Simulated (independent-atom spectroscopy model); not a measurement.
X-ray reflectivity of TiN / SiO₂

Model calculation of the specular X-ray reflectivity by Parratt recursion with Névot-Croce roughness and Henke factors; no beam divergence or background; θ is the grazing angle of incidence, not 2θ. Photon energy 6930.3 eV; layers from the top.

| layer | density (g/cm³) | thickness (nm) | roughness of its top (nm) |
| --- | --- | --- | --- |
| TiN | 5.07 | 3.7 | 0.29 |
| SiO₂ | 2.2 | substrate | 0.92 |

(θ (°), log₁₀ R): (0.100, -0.02), (0.150, -0.04), (0.200, -0.06), (0.250, -0.14), (0.300, -0.64), (0.350, -0.87), (0.400, -1.05), (0.450, -1.22), (0.500, -1.37), (0.550, -1.51), (0.600, -1.65), (0.650, -1.78), (0.700, -1.92), (0.750, -2.06), (0.800, -2.19), (0.850, -2.34), (0.900, -2.48), (0.950, -2.62), (1.000, -2.77), (1.050, -2.92), (1.100, -3.07), (1.150, -3.22), (1.200, -3.35), (1.250, -3.48), (1.300, -3.60), (1.350, -3.69), (1.400, -3.77), (1.450, -3.83), (1.500, -3.88), (1.550, -3.92), (1.600, -3.96), (1.650, -3.99), (1.700, -4.03), (1.750, -4.07), (1.800, -4.11), (1.850, -4.15), (1.900, -4.20), (1.950, -4.25), (2.000, -4.31), (2.050, -4.36), (2.100, -4.42), (2.150, -4.47), (2.200, -4.53), (2.250, -4.59), (2.300, -4.65), (2.350, -4.70), (2.400, -4.76), (2.450, -4.81), (2.500, -4.87), (2.550, -4.92), (2.600, -4.97), (2.650, -5.01), (2.700, -5.06), (2.750, -5.11), (2.800, -5.15), (2.850, -5.20), (2.900, -5.25), (2.950, -5.29), (3.000, -5.33), (3.050, -5.38)

The reflectivity stays below one half from 0.3° on. Away from its ends the grid shows no minima deeper than 0.02 in log₁₀ R, and log₁₀ R is -5.4 at 3.05°.
